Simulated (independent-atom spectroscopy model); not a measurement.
# Ion backscattering of Lu₅Tl₃

Material: Lu₅Tl₃, density 11.191 g/cm³ (from a DFT-relaxed cell). Calculated for a thin film: kinematic factor at the mean atomic weight, Rutherford cross section in the laboratory frame with L'Ecuyer screening, area = atoms × cross section. Energy loss, isotope splitting and nuclear resonances are left out, resolution is ideal, and atoms about as light as the ion give no peak.

Conditions: 1 MeV ⁴He ions, scattering angle 165°.

```
energy (keV)  assignment  relative intensity  kinematic factor  cross section (b/sr)
         914          Lu               100.0            0.9140                  26.2
         926          Tl                77.7            0.9259                  33.9
```
